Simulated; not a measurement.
Candidates compared on computed values. For a tunnel junction or a leaky gate film, the slowest evanescent state at the electrodes' Fermi level sets the resistance.

The reference row is sapphire. The Fermi level is put at mid-gap. Of the planes computed for each crystal, the one with the slowest decay is listed. Wanted: the thickness for 8 decades of attenuation, and how many decades a 1.5 nm film gains over the reference.

Where the numbers come from: plane, in the cell as filed, gap, decay constant k, slowest state: r²SCAN, complex band structure, on cells taken as filed or relaxed beforehand.

Whether these are the forms stable at ambient conditions was not checked: BaBrF (P4/nmm, tP6); BaHI (P4/nmm, tP6); AgTcO4 (I4₁/a, tI24). Cells under pressure at the level used (negative: too large): sapphire −7 GPa, AgTcO4 (I4₁/a, tI24) −3 GPa. Spin–orbit coupling is left out unless named; in separate runs it moves the gap by BaHI (P4/nmm, tP6) −0.10 eV (r²SCAN); no shift is given for BaBrF (P4/nmm, tP6), AgTcO4 (I4₁/a, tI24).

| crystal | plane, in the cell as filed | gap on the mesh (eV) | k at mid-gap (1/Å) | planes computed | slowest state |
|---|---|---|---|---|---|
| BaBrF (P4/nmm, tP6) | (110) | 5.39 | 0.350 | 1 | at Γ |
| sapphire (α-Al2O3), reference | (001) | 6.77 | 0.391 | 3 | at Γ |
| BaHI (P4/nmm, tP6) | (110) | 3.22 | 0.347 | 1 | at Γ |
| AgTcO4 (I4₁/a, tI24) | (110) | 1.74 | 0.383 | 1 | off Γ |

Definitions used: decades per nm = 2k × 10 Å/ln 10 = 8.686 k; thickness = 8/(decades per nm); extra decades of a 1.5 nm film = 1.5 × (row − reference).

Problem. Compute decades per nm, thickness and decades beyond the reference for BaHI (P4/nmm, tP6), showing the steps.

Solution. 
- decades per nm: 8.686 × 0.347 = 3.014
- thickness: 8/3.014 = 2.65 nm
- decades beyond the reference: 1.5 × (3.014 − 3.396) = −0.6

Problem. Put the candidates in order of decades per nm, highest first.

Solution. The same steps for every row:

```tsv
crystal	decades per nm	thickness (nm)	decades beyond the reference
BaBrF (P4/nmm, tP6)	3.040	2.63	−0.5
sapphire (α-Al2O3), reference	3.396	2.36	0.0
BaHI (P4/nmm, tP6)	3.014	2.65	−0.6
AgTcO4 (I4₁/a, tI24)	3.327	2.40	−0.1
```

In order of decades per nm, highest first: sapphire (3.396 ± 0.20) ≈ AgTcO4 (I4₁/a, tI24) (3.327 ± 0.20), BaBrF (P4/nmm, tP6) (3.040 ± 0.18) ≈ BaHI (P4/nmm, tP6) (3.014 ± 0.18). The ± follows from allowances picked for this note (decay constant k 6 %), carried to first order and added in quadrature; ≈ joins neighbours closer than their two ± added in quadrature. At the edge of that rule, so that a last digit could turn the call: BaBrF (P4/nmm, tP6) and AgTcO4 (I4₁/a, tI24). On this figure 0 of 3 candidates do clearly better than the reference.

The gaps are the functional's own, as a rule smaller than measured ones, and k shrinks with them; planes not computed could decay more slowly; interface matching and symmetry filtering by the electrodes are not included. Where several phases of a formula are at hand, those over 0.1 eV/atom above the lowest were not drawn (by r²SCAN where it compared them, else by the largest value; a layered or molecular lowest phase counts only with a dispersion term); other phases could lie lower still. Crystals of Pb, Bi, Tl or Hg, those whose gap spin–orbit coupling moves by over 0.3 eV, and those of Te, I or Sb with no such test at hand were not drawn. Rows were sampled with a lean to familiar crystals, related or not, whatever their agreement with measurement; tables with many equal figures were not kept. Limits of the draw: gap over 1 eV, no layered crystals, primitive or conventional cells alone; no unfamiliar magnets, and cubic perovskites only if shown or known to be stable. As a rule kept out of such tables: 4f compounds, open-shell compounds run without a Hubbard term, cells found unstable in the tests at hand, cells close to a higher symmetry, and runs set to a pressure or over 12 % in volume from the crystal's fullest run.
